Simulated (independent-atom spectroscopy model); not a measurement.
Angle-resolved photoemission from 3 nm BN on GaN

Simulated: angle-resolved photoelectron peak ratio of a uniform film on a substrate, with effective attenuation lengths from TPP-2M inelastic mean free paths (nominal band gaps) corrected for elastic scattering by the single-scattering albedo, Dirac-Hartree-Slater cross sections, magic-angle geometry in the dipole approximation. Angles are from the surface normal. Film BN (2.03 g/cm³) on GaN (6.15 g/cm³), photon energy 5414.7 eV, peaks B 1s (film) and Ga 2s (substrate).

Attenuation lengths: 10.9 nm for the film peak in the film, 8.87 nm for the substrate peak in the film and 5.36 nm in the substrate.

The ratio is R = R∞·[1 − exp(−d/(L_f cos θ))]/exp(−d/(L_s cos θ)), with L_f and L_s the first two lengths and R∞ = 0.03790 the ratio of the bulk signals, which holds the third.

| emission angle (°) | film/substrate ratio |
| --- | --- |
| 0 | 0.0128 |
| 10 | 0.0130 |
| 20 | 0.0138 |
| 30 | 0.0153 |
| 40 | 0.0178 |
| 45 | 0.0197 |
| 50 | 0.0223 |
| 55 | 0.0261 |
